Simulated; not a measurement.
**YAl₂N₃ and its competing phases**

The calculation used an electronic-structure code, DFT PBE, scalar-relativistic, plane waves, PAW. Settings: cutoff 420 eV, Γ-centred meshes spaced at most about 0.3 Å⁻¹ (2π included), Gaussian smearing. No spin polarisation.

Energies over the elements count from the elements' standard structures at the same level (N₂ as a molecule), with no fitted energy shifts.

Temperature and zero-point effects are left out.

The competitors are the elements and 8 reference phases of this chemical system (from databases or known types: AlN, Y2Al, Y3Al2, YAl, YAl2, YAl2N3, YAl3, YN), relaxed at the same level; other known phases may be missing.

The candidate was reached from: Y and Al ordered on rock salt sites.

```xyz
6
Lattice="3.1073 0.0000 0.0000 -1.5536 2.6910 0.0000 0.0000 0.0000 7.5562" Properties=species:S:1:pos:R:3 pbc="T T T"
Y     0.0000    0.0000    3.7781
Al    1.5536    0.8970    6.3898
Al    0.0000    1.7940    1.1665
N     0.0000    1.7940    5.2705
N     1.5536    0.8970    2.2858
N     0.0000    0.0000    0.0000
```

Question: Where does it stand against these competitors?

Answer: Not stable. Its formation energy is -1.114 eV/atom. The lowest competing mixture at this composition is this:

```json
{"phase": "AlN", "space group": "P6_3mc (No. 186)", "source": "COD", "share of atoms": "0.6667", "ΔE_f (eV/atom)": "-1.368"}
{"phase": "YN", "space group": "Fm-3m (No. 225)", "source": "textbook type", "share of atoms": "0.3333", "ΔE_f (eV/atom)": "-1.699"}
```

The mixture lies at -1.478 eV/atom, and the candidate lies 0.36 eV/atom above it (0.37 eV/atom from unrounded values). The candidate matches no cell in the subsets of the Crystallography Open Database and the Materials Project at hand. A phase this far over the hull is unlikely to be made.
